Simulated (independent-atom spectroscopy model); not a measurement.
Simulated: angle-resolved photoelectron peak ratio of a uniform film on a substrate, with effective attenuation lengths from TPP-2M inelastic mean free paths (nominal band gaps) corrected for elastic scattering by the single-scattering albedo, Dirac-Hartree-Slater cross sections, magic-angle geometry in the dipole approximation. Angles are from the surface normal. Film MoS₂ (4.71 g/cm³) on Si (2.33 g/cm³), photon energy 9251.7 eV, peaks S 1s (film) and Si 1s (substrate).

Attenuation lengths: 8.94 nm for the film peak in the film, 9.67 nm for the substrate peak in the film and 12.1 nm in the substrate.

Q: The model is R = R∞·[1 − exp(−d/(L_f cos θ))]/exp(−d/(L_s cos θ)), with L_f and L_s the lengths of the film and substrate peaks in the film, and R∞ = 0.8805 the ratio of the two bulk signals. How thick is the film?

| emission angle (°) | film/substrate ratio |
| --- | --- |
| 0 | 0.0484 |
| 10 | 0.0492 |
| 20 | 0.0516 |
| 30 | 0.0561 |
| 40 | 0.0636 |
| 45 | 0.0691 |
| 50 | 0.0763 |
| 55 | 0.0858 |

A: d = 0.48 nm. At normal emission 1 − exp(−d/L_f) = 0.0523 and exp(−d/L_s) = 0.952, which gives R ≈ 0.0484.
